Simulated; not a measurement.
# Sc6Te2Os: vacancy hop by nudged elastic band

The command:

```bash
dft run input.yaml --threads 4 --pin off --max-ram 8192MiB --backend cpu --events-out ev --progress --plain --runs-dir out
```

input.yaml:

```yaml
crystal:
  lattice:
    - [7.62449595, 1.13e-06, 0.0]
    - [-3.812247, 6.60300775, 0.0]
    - [0.0, 0.0, 7.725462]
  atoms:
    - { symbol: Te, position: [0.33250512, 0.67034358, -0.00210696] }
    - { symbol: Te, position: [0.66532498, 0.33077653, -0.00108479] }
    - { symbol: Os, position: [-0.00180941, 0.00040014, 0.24727484] }
    - { symbol: Sc, position: [0.61508634, 0.0052303, 0.24793694] }
    - { symbol: Sc, position: [0.39284706, 0.39218012, 0.24673801] }
    - { symbol: Sc, position: [-0.0019234, 0.61105518, 0.24567303] }
    - { symbol: Sc, position: [0.23866696, 0.00455947, 0.00177107] }
    - { symbol: Sc, position: [0.75483966, 0.75855916, 0.00197661] }
    - { symbol: Sc, position: [-0.00010518, 0.23518839, -0.00234773] }
    - { symbol: Te, position: [0.67173719, 0.33405671, 0.50181805] }
    - { symbol: Os, position: [-0.00229811, 0.00428515, 0.74864019] }
    - { symbol: Sc, position: [0.60112466, -0.00024288, 0.75162702] }
    - { symbol: Sc, position: [0.38224416, 0.38596975, 0.74886291] }
    - { symbol: Sc, position: [-0.00450904, 0.61608927, 0.74788612] }
    - { symbol: Sc, position: [0.23389177, -0.00377808, 0.49619828] }
    - { symbol: Sc, position: [0.76021134, 0.76212446, 0.49290995] }
    - { symbol: Sc, position: [0.00349092, 0.2386798, 0.49802872] }
kpoints:
  mp_grid: { grid: [2, 2, 2] }
magnetization:
  spin_polarized: false
scf:
  occupations: { method: cold, width: 0.15 }
hamiltonian:
  pseudopotentials: { kind: paw }
  xc: pbe
basis:
  ecutwfc: 420
neb:
  images: 3
  relax_end_points: true
  climbing: true
  f_tol: 0.05
  max_iterations: 40
  order_check: false
  final_atoms:
    - { symbol: Te, position: [0.33803023, 0.66722263, -0.49670977] }
    - { symbol: Te, position: [0.66532498, 0.33077653, -0.00108479] }
    - { symbol: Os, position: [-0.00180941, 0.00040014, 0.24727484] }
    - { symbol: Sc, position: [0.61508634, 0.0052303, 0.24793694] }
    - { symbol: Sc, position: [0.39284706, 0.39218012, 0.24673801] }
    - { symbol: Sc, position: [-0.0019234, 0.61105518, 0.24567303] }
    - { symbol: Sc, position: [0.23866696, 0.00455947, 0.00177107] }
    - { symbol: Sc, position: [0.75483966, 0.75855916, 0.00197661] }
    - { symbol: Sc, position: [-0.00010518, 0.23518839, -0.00234773] }
    - { symbol: Te, position: [0.67173719, 0.33405671, 0.50181805] }
    - { symbol: Os, position: [-0.00229811, 0.00428515, 0.74864019] }
    - { symbol: Sc, position: [0.60112466, -0.00024288, 0.75162702] }
    - { symbol: Sc, position: [0.38224416, 0.38596975, 0.74886291] }
    - { symbol: Sc, position: [-0.00450904, 0.61608927, 0.74788612] }
    - { symbol: Sc, position: [0.23389177, -0.00377808, 0.49619828] }
    - { symbol: Sc, position: [0.76021134, 0.76212446, 0.49290995] }
    - { symbol: Sc, position: [0.00349092, 0.2386798, 0.49802872] }
```

Origin of the cell: a database entry, scaled a little.

The cell is 1×1×2 cells of Sc6Te2Os with one Te taken out; atom 1 (Te) hops into the empty site, 3.82 Å away before the end points are relaxed. All atoms were shaken by about 0.02 Å first.

Output (shortened):

```
SCF iter   1: F=—  HF=-69347.650798 eV  Δρ=5.01e-3  dr2=1.91e-1
SCF iter   2: F=—  HF=-69347.636829 eV  S|Δr|=    0.00e0  Δρ=3.04e-3  dr2=8.40e-2
SCF iter   3: F=—  HF=-69347.622392 eV  S|Δr|=    0.00e0  Δρ=6.64e-4  dr2=6.43e-3
[… 3 lines left out …]
SCF iter   7: F=—  HF=-69347.621141 eV  S|Δr|=    0.00e0  Δρ=1.52e-5  dr2=1.75e-6
SCF iter   8: F=—  HF=-69347.621141 eV  S|Δr|=    0.00e0  Δρ=4.57e-6  dr2=1.79e-7
SCF iter   9: F=-69347.621141 eV  HF=-69347.621141 eV  S|Δr|=    0.00e0  Δρ=1.30e-6  dr2=9.09e-9
NEB iter   1: max|band force component| = 5.148e0 eV/Å  barrier→ = 4.1318 eV  barrier← = 4.1318 eV  Δτ_max = 0.2000 Å  (48 SCF iters)
NEB iter   2: max|band force component| = 2.154e0 eV/Å  barrier→ = 1.8443 eV  barrier← = 1.8444 eV  Δτ_max = 0.1598 Å  (24 SCF iters)
NEB iter   3: max|band force component| = 6.469e-1 eV/Å  barrier→ = 1.2031 eV  barrier← = 1.2031 eV  Δτ_max = 0.0692 Å  (24 SCF iters)
NEB iter   4: max|band force component| = 1.241e-1 eV/Å  barrier→ = 1.1280 eV  barrier← = 1.1280 eV  CI = image 2  Δτ_max = 0.0185 Å  (24 SCF iters)
NEB iter   5: max|band force component| = 4.498e-2 eV/Å  barrier→ = 1.1223 eV  barrier← = 1.1224 eV  CI = image 2  Δτ_max = 0.0000 Å  (21 SCF iters)
--- NEB band (5 images, 5 band iterations, 141 SCF iterations, 63 more in tests of the images' electronic states and relaxations of end points) ---
  forward barrier  = 1.122337 eV
  backward barrier = 1.122363 eV
  lagrangian_above_aufbau_ev (what the smearing adds, to first order; not taken off the barriers): saddle image -0.004762 eV, end points +0.011590 and +0.012333 eV
  climbing image's point = of an order that was not read
  energies are F+E_penalty+E_count in eV, relative to image 0
  image     s (Å)  Δ vs image 0  max|band force component| (eV/Å)
      0    0.0000      0.000000                                 —
      1    1.0734      0.705827                          4.498e-2
  *   2    2.1467      1.122337                          3.528e-2
      3    3.2192      0.704327                          4.476e-2
      4    4.2916     -0.000026                                 —
```

The converged band:

```csv
image,path over all atoms (Å),ΔF (eV),Te x,y,z (Å)
0,0.00,0.000,-0.01,4.41,-0.01
1,1.07,0.706,-0.01,4.41,-0.93
2,2.15,1.122,-0.01,4.41,-1.95
3,3.22,0.704,-0.01,4.41,-2.96
4,4.29,0.000,-0.01,4.41,-3.87
```

Highest image (2), forces in eV/Å:

```xyz
17
Lattice="7.624 0.000 0.000 -3.812 6.603 0.000 0.000 0.000 7.725" Properties=species:S:1:pos:R:3:forces:R:3 pbc="T T T" image=2
Te   -0.012    4.406   -1.945    0.000    0.000    0.000
Te    3.800    2.205    0.057    0.000    0.000    0.021
Os   -0.013    0.004    1.922    0.000    0.000    0.001
Sc    4.736    0.167    1.920   -0.005    0.000    0.000
Sc    1.566    2.414    1.920    0.003    0.004    0.000
Sc   -2.527    4.035    1.920    0.002   -0.004    0.000
Sc    1.931   -0.263   -0.028    0.016    0.005    0.019
Sc    2.597    5.058   -0.028   -0.003   -0.016    0.019
Sc   -0.753    1.821   -0.028   -0.012    0.011    0.019
Te    3.800    2.205    3.782    0.000    0.000   -0.020
Os   -0.012    0.004    5.780    0.000    0.000   -0.002
Sc    4.844    0.418    5.782   -0.035   -0.011    0.001
Sc    1.730    2.194    5.782    0.008    0.035    0.001
Sc   -2.800    4.003    5.782    0.026   -0.025    0.001
Sc    1.934   -0.264    3.868    0.016    0.005   -0.020
Sc    2.594    5.056    3.868   -0.004   -0.016   -0.020
Sc   -0.753    1.824    3.869   -0.012    0.012   -0.020
```

Barrier of this path: 1.12 eV forwards, 1.12 eV backwards, after 5 band iterations.

Caveats: no moments, though an odd count or open d shells may carry them; no spin-orbit coupling, though heavy elements are present; the k mesh is coarse if the cell is a metal; a small cell with a neutral vacancy and no spin, whose shape can make like sites unlike; the cell is held at a rescaled volume, and strain moves barriers; the hop was drawn among near neighbours and need not be the easiest path; few images and a loose tolerance, and neither the top nor the ends were tested for their order.

It ran for 96 s on 4 threads of Intel(R) Xeon(R) 6975P-C (Granite Rapids), with other jobs on the host, peak memory 2.4 GiB, from the program's own first density.
